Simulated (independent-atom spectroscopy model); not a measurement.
# Microprobe k-ratios of Ba₃Mn₂O₈

Material: Ba₃Mn₂O₈, density 5.346 g/cm³ (from a cell in the Crystallography Open Database). Simulated microprobe data: single-scattering Monte Carlo (8000 tracks, Dirac elastic cross sections, Joy-Luo stopping), k-ratios against notional pure-element standards, absorption on the way out, no fluorescence or Coster-Kronig feeding. H to Be give no line. Absorption of lines under 1 keV comes from tables that are poor there, so their k-ratios are uncertain by tens of per cent; lines near an edge of the matrix are ill-defined too.

Beam 15 keV at normal incidence, take-off angle 40°.

```
 line  mass share (%)  k-ratio  k / mass fraction  escaping fraction  mean depth (nm)
Ba Lα            63.4    0.562               0.89               0.95              280
Mn Kα            16.9    0.165               0.98               0.92              250
 O Kα            19.7    0.167               0.85               0.44              360
```

Run: 0.66 s of CPU time on 1 thread of Intel(R) Xeon(R) Processor @ 2.60GHz (shared host), peak memory 0.87 GiB. The time includes the standards where they had not yet been cached.
